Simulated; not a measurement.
Question: A sheet of C₂H (diamond (111) sheet of 2 bilayers, P-3m1 in the vacuum cell, 6 atoms) is relaxed with DFT-r²SCAN+D4 with PAW potentials. What in-plane lattice and thickness result?

Answer: a = 2.518 Å; 4.73 Å between the outermost nuclei.

Band gap: 3.47 eV (direct). Valence-band maximum: at Γ. Conduction-band minimum: at Γ. Ionisation potential (Kohn–Sham): 4.15 eV. Electron affinity (Kohn–Sham): 0.68 eV. Electron effective mass, in the valley at Γ: 1.0 mₑ. Hole effective mass, in the valley at Γ: band 1: 0.72 mₑ; band 2: 0.26 mₑ. HSE06 gap on the r²SCAN+D4 cell: 3.83 eV. HSE06 ionisation potential: 4.64 eV.

The layer was typed in or built on a layer type; whether it exists free-standing was not checked. The r²SCAN+D4 relaxation kept the symmetry of its start; its stability against distortions is not shown here.

Potentials: the later of the program's two PAW sets.
